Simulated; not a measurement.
GaN in space group P-6m2 (No. 187; Ga on 1a, N on 1f) at seven volumes, PBEsol (plane waves, PAW), shape and atoms relaxed at each. One row is withheld.

| V (Å³/atom) | P (GPa) |
|---|---|
| 9.044 | 22.45 |
| 9.342 | 13.66 |
| 9.640 | ? |
| 9.939 | -0.01 |
| 10.237 | -5.29 |
| 10.535 | -9.69 |
| 10.833 | -13.28 |

Problem. Fit the shown pressures and predict the withheld one.

Solution. Third-order Birch–Murnaghan: P = (3/2)B₀(x^(7/2) − x^(5/2))[1 + (3/4)(B′ − 4)(x − 1)] with x = (V₀/V)^(2/3). Least squares on the six rows gives V₀ = 9.937 Å³/atom, B₀ = 190.0 GPa, B′ = 4.82. At V = 9.640, x = 1.0204 and P = 6.20 GPa. The run itself gave 6.25 GPa.

The cell is a constructed one: a structure type filled with these elements; neither database checked (COD, Materials Project) lists it. It is not the phase usual at ambient conditions (wurtzite, space group No. 186). The cell was relaxed with PBEsol under the symmetry of its start. At this level the phase is dynamically unstable (imaginary phonons).

Potentials: the earlier of the program's two PAW sets. The files were generated under PBE; for other functionals the program regenerates the frozen cores, and for LDA and PBEsol the local potential too.
